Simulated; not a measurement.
Starting cell, Si (space group P6_3/mmc):

```
CELL_PARAMETERS angstrom
      3.83218     0.00000     0.00000
     -1.91609     3.31877     0.00000
      0.00000     0.00000     6.34196
ATOMIC_POSITIONS crystal
  Si 0.33333 0.66667 0.06308
  Si 0.66667 0.33333 0.93692
  Si 0.66667 0.33333 0.56308
  Si 0.33333 0.66667 0.43692
```

In each cell atom 2 (Si, nearest neighbour Si at 2.353 Å; its periodic images, 3.8 Å or more away, move with it) moves by s·(0.000, 0.000, 1.000) (along Cartesian z), the rest being held.

Computed with r2SCAN (plane waves to 500 eV, PAW, scalar-relativistic). k mesh 8×8×4 (Γ-centred), Fermi-Dirac smearing 0.05 eV. E stands for the smeared free energy. Si was relaxed with its symmetry unable to fall. This structure of Si comes from the Materials Project and wasn't matched to a measured cell, so whether it has been observed is unchecked; the measured ambient cells at hand have space group No. 227. ΔE is measured from the undisplaced structure.

| s (Å) | ΔE (meV/cell) |
|---|---|
| -0.240 | 536 |
| -0.192 | 329 |
| -0.144 | withheld |
| -0.096 | 76 |
| -0.048 | 18 |
| 0.000 | 0 |
| 0.048 | 17 |
| 0.096 | 64 |
| 0.144 | 137 |
| 0.192 | 234 |
| 0.240 | 349 |

Task: Fit a polynomial form (powers 2, 3, 4) to the given rows and predict ΔE at s = -0.144.

Result: Least squares on the 10 given rows: ΔE = (7551)·s² + (-6755)·s³ + (2287)·s⁴, in meV/cell with s in Å; root-mean-square residual 0.2 meV/cell. At -0.144 the fit gives 178 meV/cell; the calculation gives 178 meV/cell, the same to the digits shown. The quadratic term alone would give 157 meV/cell.

(A displaced cell: forces are minus the slopes of the energy, force constants its curvatures, and phonons follow from these.)
